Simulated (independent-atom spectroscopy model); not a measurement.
## Angle-resolved photoemission from 9.2 nm In on GaN

Model calculation of the angle-resolved photoelectron peak ratio of a uniform film on a substrate, with effective attenuation lengths from TPP-2M inelastic mean free paths (nominal band gaps) corrected for elastic scattering by the single-scattering albedo, Dirac-Hartree-Slater cross sections, magic-angle geometry in the dipole approximation. Angles are from the surface normal. Film In (6.98 g/cm³) on GaN (6.15 g/cm³), photon energy 5414.7 eV, peaks In 2p3/2 (film) and Ga 2s (substrate).

Attenuation lengths: 3.02 nm for the film peak in the film, 6.72 nm for the substrate peak in the film and 5.36 nm in the substrate.

The ratio is R = R∞·[1 − exp(−d/(L_f cos θ))]/exp(−d/(L_s cos θ)), with L_f and L_s the first two lengths and R∞ = 3.270 the ratio of the bulk signals, which holds the third.

| emission angle (°) | film/substrate ratio |
| --- | --- |
| 0 | 12.3 |
| 10 | 12.5 |
| 20 | 13.5 |
| 30 | 15.4 |
| 40 | 19.2 |
| 45 | 22.4 |
| 50 | 27.3 |
| 55 | 35.4 |
